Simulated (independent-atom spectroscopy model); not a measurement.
Calculated for a thin film: kinematic factor at the mean atomic weight, Rutherford cross section in the laboratory frame with L'Ecuyer screening, area = atoms × cross section. Energy loss, isotope splitting and nuclear resonances are left out, resolution is ideal, and atoms about as light as the ion give no peak. Conditions: 0.3 MeV ¹H ions, scattering angle 170°.

Question: Which composition gives this spectrum?

| energy (keV) | relative intensity |
| --- | --- |
| 288.9 | 59.5 |
| 290.3 | 72.8 |
| 291.8 | 100.0 |

In this model the signal per atom, relative to the largest, is 0.595 for the peak at 288.9, 0.728 for the peak at 290.3, 1.00 for the peak at 291.8.

A. Nd₃Sb₅Pd₆
B. NdSb₂Pd
C. NdSbPd
D. Nd₂Sb₂Pd

Answer: C. Assignments: 288.9 Pd, 290.3 Sb, 291.8 Nd. Intensity over signal per atom gives Pd 59.5/0.595 ≈ 100, Sb 72.8/0.728 ≈ 100, Nd 100.0/1.00 ≈ 100, in the ratio 1 : 1 : 1.
